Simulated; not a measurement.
Sr₂MoO₄ (space group I4/mmm)

```xyz
7
Lattice="-1.9229 1.9229 6.3268 1.9229 -1.9229 6.3268 1.9229 1.9229 -6.3268" Properties=species:S:1:pos:R:3 pbc="T T T"
Sr     0.0000     0.0000     4.4463
Sr     0.0000     0.0000     8.2074
Mo     0.0000     0.0000     0.0000
O      0.0000     1.9229     0.0000
O      1.9229     0.0000     0.0000
O      0.0000     0.0000    10.5786
O      0.0000     0.0000     2.0751
```

The slice is a (001) plane (indices of the conventional cell) through the point (0.836, 0.836, 0.000) (fractional), spanned by u = [101] and v = [011] in vectors of this cell: u (3.85 Å) and v (3.85 Å, at 90° to u). It covers one period; positions are fractions (u, v).

The numbers are results of LDA (plane waves to 420 eV, PAW, scalar-relativistic), not measurements. k mesh 17×17×17. Near the nuclei the fields are pseudised (PAW); where an atom keeps semicore shells as valence, they peak there. Sr2MoO4 is run without spin polarisation and with no Hubbard U. Sr2MoO4 was relaxed with its symmetry unable to fall. This structure of Sr2MoO4 comes from the Materials Project and wasn't matched to a measured cell, so whether it has been observed is unchecked.

Question: Sketch the valence electron density on this plane as a map.

Answer: 
```
|@@%#+=:.     .:=+#%@|
|@%#*+-:..   ..:-+*#%|
|##*+=-::.....::-=+*#|
|+++=-:::-----:::-=++|
|==--::--=+++=--::--=|
|-::::-=+*****+=-::::|
|...::-+*#####*+-::..|
|  ..-=*##%%%##*=-.. |
|   .-+*#%###%#*+-.  |
|   .-+*#%###%#*+-.  |
|   .-+*#%###%#*+-.  |
|  ..-=*##%%%##*=-.. |
|...::-+*#####*+-::..|
|-::::-=+*****+=-::::|
|==--::--=+++=--::--=|
|+++=-:::-----:::-=++|
|##*+=-::.....::-=+*#|
|@%#*+-:..   ..:-+*#%|
|@@%#+=:.     .:=+#%@|
|@@@#+=-.     .-=+#@@|
```
Scale: ten equal steps from -1.44 (start of ' ') to 0.88 (end of '@'), in the order ' .:-=+*#%@'. Values: log₁₀ of the valence density in e/Å³. The map has 20 points along u (one character each, u = 0 at the left) and 20 along v (v = 0 in the bottom row). The scale is logarithmic, as a density can span decades between atoms and voids.
